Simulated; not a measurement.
TiAl$_{3}$: a jump of B

Level of theory: DFT PBE, scalar-relativistic, plane waves, PAW. Run with 420 eV cutoff, 4×4×4 k-mesh, shifted by half a step, Gaussian smearing of 0.10 eV, no spin polarisation.

Host crystal, relaxed:

```cif
data_structure
_symmetry_space_group_name_H-M 'P 1'
_symmetry_Int_Tables_number 1
_cell_length_a 3.9797
_cell_length_b 3.9797
_cell_length_c 3.9797
_cell_angle_alpha 90.000
_cell_angle_beta 90.000
_cell_angle_gamma 90.000
_cell_volume 63.03
loop_
_atom_site_label
_atom_site_type_symbol
_atom_site_fract_x
_atom_site_fract_y
_atom_site_fract_z
_atom_site_occupancy
Ti1 Ti 0.00000 0.00000 0.00000 1
Al1 Al 0.50000 0.50000 0.00000 1
Al2 Al 0.50000 0.00000 0.50000 1
Al3 Al 0.00000 0.50000 0.50000 1
```

In a supercell of 16 host sites, B trades places with a neighbouring Al vacancy, moving 2.83 Å between the relaxed ends. Climbing-image nudged elastic band at fixed cell with images 0 (start) to 6 (end), the path measured over all atoms, converged to 0.05 eV/Å; the order of the saddle wasn't checked, and the small cell leaves errors of about a tenth of an eV.

Supercell rows in host cell vectors: -1 1 1; 1 -1 1; 1 1 -1. B was set at (0.500, 0.500, 0.000) of the host cell.

At the relaxed start B has 2 Ti at 2.60 Å, 2 Al at 2.70 Å, 2 Ti at 2.73 Å, 1 Al at 2.80 Å, 1 Al at 2.83 Å, 1 Al at 2.85 Å, 2 Al at 2.86 Å.

(1) What barrier does the band give, and what surrounds the atom at the top?

Answers

(1) 0.12 eV at image 2, where B has 2 Ti at 2.36 Å, 2 Al at 2.46 Å, 1 Al at 2.47 Å, 2 Al at 3.07 Å. An image lies below the start, so the start isn't the lowest place along this path.

Cost: 1 run of about 40 core-minutes, on Intel Xeon Processor @ 2.50GHz (Skylake/Cascade Lake) (shared hosts).